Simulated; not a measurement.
ZnGeP$_{2}$ (chalcopyrite)

```
CELL_PARAMETERS angstrom
     -2.74998     2.74998     5.42257
      2.74998    -2.74998     5.42257
      2.74998     2.74998    -5.42257
ATOMIC_POSITIONS crystal
  Zn 0.75000 0.25000 0.50000
  Zn 0.00000 0.00000 0.00000
  Ge 0.25000 0.75000 0.50000
  Ge 0.50000 0.50000 0.00000
  P  0.12831 0.12500 0.50331
  P  0.62169 0.62500 0.49669
  P  0.37500 0.87169 0.99669
  P  0.87500 0.37831 0.00331
```

The volume is varied about the relaxed value V₀ at fixed cell shape. The atoms relax within the cell's symmetry.

These are PBE (plane waves to 420 eV, PAW, scalar-relativistic) values and carry that method's errors. k mesh 9×9×9 (Γ-centred), Fermi-Dirac smearing 0.05 eV. The energy includes the smearing's −TS. Compression counts positive. With the shape held, the modulus is that of even scaling; a crystal free to change shape is softer. Relaxed ZnGeP2 has the space group of a phase filed in the COD or a table of measured cells, and wasn't matched to it further. The PAW data are the program's earlier set. ZnGeP2 was relaxed with its symmetry unable to fall. ΔE is measured from the relaxed starting cell.

```json
[
 {"V (Å³/atom)": "18.453", "ΔE (meV/atom)": "57.8"},
 {"V (Å³/atom)": "18.966", "ΔE (meV/atom)": "30.9"},
 {"V (Å³/atom)": "19.479", "ΔE (meV/atom)": "withheld"},
 {"V (Å³/atom)": "19.991", "ΔE (meV/atom)": "3.1"},
 {"V (Å³/atom)": "20.504", "ΔE (meV/atom)": "0.0"},
 {"V (Å³/atom)": "21.016", "ΔE (meV/atom)": "2.8"},
 {"V (Å³/atom)": "21.529", "ΔE (meV/atom)": "10.8"},
 {"V (Å³/atom)": "22.042", "ΔE (meV/atom)": "23.3"},
 {"V (Å³/atom)": "22.554", "ΔE (meV/atom)": "39.7"}
]
```

Task: Fit a third-order Birch-Murnaghan form (E₀, V₀, B₀, B₀′ free) to the given rows and predict ΔE at V = 19.479.

Result: Least squares on the 8 given rows: ΔE = E₀ + (9V₀B₀/16)·y²·[2 + (B₀′ − 4)y], y = (V₀/V)^(2/3) − 1, with V₀ = 20.505 Å³/atom, B₀ = 74.17 GPa (160.2 GPa = 1 eV/Å³; the term in eV is multiplied by 1000), B₀′ = 4.57, E₀ = -0.01 meV/atom; root-mean-square residual 0.01 meV/atom. At 19.479 the fit gives 13.1 meV/atom; the calculation gives 13.1 meV/atom, the same to the digits shown. For the pressure the fit gives 4.28 GPa against the computed 4.29 GPa.

(A scan under strain: stresses follow from slopes of the energy per volume, elastic moduli from its curvatures.)
